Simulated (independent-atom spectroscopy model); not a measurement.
# Electron-excited X-ray lines of LiYW₂O₈

Material: LiYW₂O₈, density 6.419 g/cm³ (from a DFT-relaxed cell). Calculated thin-foil intensities (RBEB ionisation, xraylib yields and rates) for an ideal detector. Only a fixed set of main lines is modelled (Kα, Kβ; from Sc Lℓ, Lη, Lα, Lβ1-4,6,15, Lγ1-3; from Gd Mα and Mβ, which are rough), and Siegbahn partners within 80 eV are merged at their weighted mean. Lines under 0.5 % are left out.

Conditions: 300 keV beam, spectrum up to 40 keV.

| energy (keV) | assignment | relative intensity |
| --- | --- | --- |
| 0.525 | O Kα1,2 | 100.0 |
| 1.686 | Y Lℓ | 1.0 |
| 1.773 | W Mα1,2 | 82.5 |
| 1.834 | W Mβ | 26.0 |
| 1.922 | Y Lα1,2 | 25.7 |
| 1.996 | Y Lβ1 | 11.0 |
| 2.068 | Y Lβ3,4 | 1.6 |
| 7.387 | W Lℓ | 2.4 |
| 8.391 | W Lα1,2 | 51.1 |
| 8.724 | W Lη | 0.62 |
| 9.525 | W Lβ4 | 3.5 |
| 9.612 | W Lβ6 | 0.57 |
| 9.672 | W Lβ1 | 23.1 |
| 9.819 | W Lβ3 | 4.4 |
| 9.960 | W Lβ2,15 | 9.1 |
| 11.285 | W Lγ1 | 4.3 |
| 11.646 | W Lγ2,3 | 2.0 |
| 14.933 | Y Kα1,2 | 15.6 |
| 16.734 | Y Kβ1,3 | 2.5 |

Q: How do the shares of the listed intensity compare with the atomic fractions?

A: W: 57.1 % of the intensity, 16.7 % of the atoms; O: 27.2 % of the intensity, 66.7 % of the atoms; Y: 15.7 % of the intensity, 8.3 % of the atoms. Ionisation cross sections and fluorescence yields differ from line to line. No peak is listed for Li (not excited, outside the range or under the cut).
